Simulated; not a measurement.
Starting cell, YN (rock salt):

```xyz
4
Lattice="0.0000 4.8957 4.8957 2.4479 0.0000 2.4479 2.4479 2.4479 0.0000" Properties=species:S:1:pos:R:3 pbc="T T T"
N      0.0000     0.0000     0.0000
N      0.0000     2.4479     2.4479
Y      2.4479     2.4479     2.4479
Y      2.4479     4.8957     4.8957
```

Scan: atom 1 (N, nearest neighbour Y at 2.448 Å; its periodic images, 3.5 Å or more away, move with it) is displaced towards the nearest neighbour, direction (0.000, -1.000, 0.000) in Cartesian axes, by s. The other atoms stay.

Computed with r2SCAN (plane waves to 500 eV, PAW, scalar-relativistic). k mesh 9×9×9 (Γ-centred), Fermi-Dirac smearing 0.05 eV. Energies are smeared free energies. Left out: 4 of 11 points, with atoms too close for the PAW data. The PAW data are the program's earlier set. YN is run without spin polarisation. YN was relaxed with its symmetry unable to fall. ΔE is measured from the undisplaced structure.

```csv
s (Å),ΔE (meV/cell)
-0.438,842
-0.292,313
-0.146,69
0.000,0
0.146,69
0.292,313
0.438,842
```

### Question
What force constant k = d²E/ds² at s = 0 does the table give?

### Answer
6.1 eV/Å². It is the second difference of the nearest points, corrected with the next pair.

### Question
With k = 6.17 eV/Å² from the forces, is the well harmonic out to s = 0.438 Å?

### Answer
½ks² = 592 meV/cell against the computed 842 meV/cell, so the well is stiffer than harmonic there.

(For displaced atoms, the force is minus the slope of the energy, and its curvature is a force constant, which sets phonon frequencies.)
